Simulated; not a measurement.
In2Se3 (P3m1), relaxed and computed with several functionals (plane waves, PAW).

| functional | a (Å) | c (Å) | V (Å³/atom) | gap (eV) | ΔH_f (eV/atom) |
|---|---|---|---|---|---|
| LDA | 3.885 | 9.080 | 23.73 | none | -0.37 |
| r²SCAN+D4 | 3.912 | 9.798 | 25.98 | 0.52 | -0.54 |
| PBE+D3(BJ) | 3.925 | 9.425 | 25.15 | none | -0.38 |

This In2Se3 cell (P3m1, Pearson symbol hP5) is hypothetical: In and Se were put on the sites of another compound's structure type, and it was not found in the databases checked. Its gap and formation energy are not those of the known In2Se3 phases. Weakly bound layers, chains or molecules computed without a dispersion correction, so cells and soft constants are ill determined: In2Se3, P3m1 (Pearson symbol hP5) with LDA. All cells were relaxed under the symmetry of their starts (and spin orders); stability against distortions was not tested throughout. Spin–orbit coupling is left out wherever it is not named.

Potentials: the earlier of the program's two PAW sets. The files were generated under PBE; for other functionals the program regenerates the frozen cores, and for LDA and PBEsol the local potential too.

The program is a plane-wave DFT code.

Formation energies count from the lowest solids of the elements computed at the same level, not from gases.
